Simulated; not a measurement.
Consider the following.

P:
```
P
1.0
    0.00000     2.69058     2.69058
    2.69058     0.00000     2.69058
    2.69058     2.69058     0.00000
P
2
Direct
  0.00000   0.00000   0.00000
  0.25000   0.25000   0.25000
```

This is the PBEsol-relaxed structure.

**Question.** All from the unnamed program at the PBEsol level (PAW), unless another level is named. Predict the highest zone-centre frequency.

**Answer.** 27.8 meV.

**Question.** What about the bulk modulus (Birch–Murnaghan fit)?

**Answer.** 48.2 GPa.

Space group Fd-3m (diamond). The start of the workflow was typed in or built on a structure type; neither database checked (COD, Materials Project) lists it. It is not the phase usual at ambient conditions (space group No. 64). Symmetry was held in the PBEsol relaxation. At this level the phase is mechanically unstable.

Potentials: the earlier of the program's two PAW sets. The files were generated under PBE; for other functionals the program regenerates the frozen cores, and for LDA and PBEsol the local potential too.
